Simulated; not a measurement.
Rigid (100) slab of YbSe, space group Fm-3m (No. 225):

```
CELL_PARAMETERS angstrom
4.14082 0.00000 0.00000
0.00000 4.14082 0.00000
0.00000 0.00000 22.85600
ATOMIC_POSITIONS crystal
Yb 0.00000 0.00000 0.37189
Se 0.50000 0.50000 0.37189
Yb 0.50000 0.50000 0.50072
Se 0.00000 0.00000 0.49818
Yb 0.00000 0.00000 0.62286
Se 0.50000 0.50000 0.63133
```

Level of theory: DFT PBE, scalar-relativistic, plane waves, PAW. Cutoff 420 eV; k points 7×7×1 on the computed 7-atom cell (Γ-centred); Gaussian smearing, width 0.10 eV; no spin polarisation. The cell repeats along c with a dipole correction in the vacuum.

An adatom of S is held over the places (i/4, j/4) of the 1×1 surface cell, counted from the highest atom (Se), and only its height relaxes; one adatom per 17.1 Å².

Q: Among these places, where is the adatom most and least stable, and how far apart in energy?

A: Lowest at (i, j) = (1, 1), (1, 3), (3, 1), (3, 3); highest at (0, 0), 0.78 eV above. All energies in eV:

```csv
i,j=0,j=1,j=2,j=3
0,0.78,0.07,0.32,0.07
1,0.07,0.00,0.68,0.00
2,0.32,0.68,0.73,0.68
3,0.07,0.00,0.68,0.00
```

Heights over the highest slab atom in Å:

```
i   j=0   j=1   j=2   j=3
0  2.19  1.92  1.62  1.92
1  1.92  1.86  2.11  1.86
2  1.62  2.11  2.35  2.11
3  1.92  1.86  2.11  1.86
```

The slab is thin and held rigid, with forces of up to 1.7 eV/Å left on its atoms, so relaxing it could reorder the places.

Without spin polarisation weakly bound places lie too high for an open-shell atom.

Spin-orbit coupling is left out, which matters for the bands of heavy elements. Without a Hubbard U the f levels lie too near the Fermi level, so gaps, band edges and the localisation of f electrons are unreliable.

Wall-clock times, where recorded: PBE cell relaxation (2 atoms), 5.4 s; PBE relaxation (7 runs, 6 to 7 atoms), 39 s to 2.1 min each. They ran on 4 threads of Arm Neoverse V2. Launch command: `dft run input.yaml --threads 4 --pin off --max-ram 10240MiB --backend cpu --events-out ev --progress --plain --runs-dir out`. Each time covers all that its run computed. The hosts were shared with other jobs. The program was a development build.
